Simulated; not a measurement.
According to plane-wave PAW PBEsol, TaP in the tetragonal phase (I4_1md; Ta on 4a, P on 4a) relaxes to a = 3.310 Å, c = 11.274 Å. P has 6 nearest neighbours from 2.51 Å (trigonal prismatic). Its formation energy from the elements is -1.04 eV/atom, with no fitted shifts.

Electronic character: no gap, with almost no states at the Fermi level (zero-gap or semimetallic). Gap from PBEsol with spin–orbit coupling: none (metallic).

An equation-of-state fit gives a bulk modulus of 217 GPa. The highest mode at Γ lies at 12.29 THz.

The workflow started from a Materials Project entry (that database holds measured and hypothetical structures alike); the Crystallography Open Database copy checked does not list it. COD files the formula under space group No. 141, so this cell is another polymorph or a model. Its standing as an ambient phase is unchecked. The cell was relaxed with PBEsol under the symmetry of its start; of distortions, only those at the zone centre were tested. The run is not spin-polarised. A small band overlap can be real or an error of a semilocal functional. As this level gives no gap, phonon frequencies hold no LO–TO term and depend on the k-mesh and smearing (Fermi–Dirac, 0.1 eV here). The references are the lowest solids computed at this level, not always the standard phases. Spin–orbit coupling is left out wherever it is not named.

Potentials: the later of the program's two PAW sets.
